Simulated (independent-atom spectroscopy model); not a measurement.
Rb₂Sb₄S₇: electron backscattering and penetration

Material: Rb₂Sb₄S₇, density 3.522 g/cm³ (from a DFT-relaxed cell). Monte Carlo simulation with 6000 electron tracks, free-atom Dirac elastic cross sections and the Joy-Luo stopping power; no straggling, secondaries or channelling.

Input settings:

```yaml
task: "sem"
elements: ["Rb", "Sb", "S"]
counts: [2, 4, 7]
density: 3.522   # g/cm^3
beam_energy: [5, 15, 25]   # keV
tilt: 70   # deg
```

Beam tilt 70° from the normal.

| beam (keV) | backscatter coefficient | mean exit energy / beam energy | depth holding 99 % of tracks (nm) | median deposition depth (nm) | radius holding 90 % of exits (nm) |
| --- | --- | --- | --- | --- | --- |
| 5 | 0.61 | 0.79 | 250 | 56 | 150 |
| 15 | 0.61 | 0.82 | 1400 | 360 | 860 |
| 25 | 0.61 | 0.83 | 3300 | 860 | 2000 |

Run: 1.0 s of CPU time on 1 thread of Intel(R) Xeon(R) Processor @ 2.60GHz (shared host), peak memory 0.87 GiB.
